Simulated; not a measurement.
Theory: DFT PBE, scalar-relativistic, plane waves, PAW. Cutoff 420 eV, Γ-centred meshes of about 0.25 Å⁻¹ or finer for metals and 0.3 Å⁻¹ for insulators (2π included), Gaussian smearing. No spin polarisation.

A search for Sn3P2 relaxed 23 candidates briefly (structure types from databases with the species swapped, cells proposed by chemical analogy and random cells on Wyckoff sites, of up to 10 atoms) and refined the best few, then tested the leader with random kicks and phonons.

The zero of energy is the elements' standard structures at the same level; no fitted shifts are applied. The references include grey tin and black phosphorus.

Question: What did the search find?

Answer: A cell of the anti-tetradymite type. Space group R-3m (No. 166), trigonal, a = 4.035 Å, c = 26.047 Å. Sn on a site of symmetry 3m has 3 P at 2.72 Å; around Sn on a site of symmetry -3m lie 6 P at 2.90 Å; P is surrounded by 3 Sn at 2.72 Å and 3 Sn at 2.90 Å. It came from a cell proposed by chemical analogy (R-3m). The next of the refined candidates lies 23 meV/atom higher. Its energy over the elements is −0.03 eV/atom, and it has no gap on the mesh. Its phonons show no imaginary mode at Γ, the only point computed. With its atoms moved at random it came back.

```cif
data_structure
_symmetry_space_group_name_H-M 'P 1'
_symmetry_Int_Tables_number 1
_cell_length_a 8.9894
_cell_length_b 8.9894
_cell_length_c 8.9894
_cell_angle_alpha 25.936
_cell_angle_beta 25.936
_cell_angle_gamma 25.936
_cell_volume 122.39
loop_
_atom_site_label
_atom_site_type_symbol
_atom_site_fract_x
_atom_site_fract_y
_atom_site_fract_z
_atom_site_occupancy
Sn1 Sn 0.21276 0.21276 0.21276 1
Sn2 Sn 0.78724 0.78724 0.78724 1
Sn3 Sn 0.00000 0.00000 0.00000 1
P1 P 0.60033 0.60033 0.60033 1
P2 P 0.39967 0.39967 0.39967 1
```

It is the lowest that this search found, not a proven ground state; larger cells weren't tried, and a mixture of other phases may lie lower. The reference form of P is held partly by dispersion forces, which this level lacks. The runs of the search kept here took about 370 CPU minutes on Intel(R) Xeon(R) Processor @ 2.70GHz, a shared host. Some structure types and database cells were kept out of the candidates from the start, so a known form may be missing.
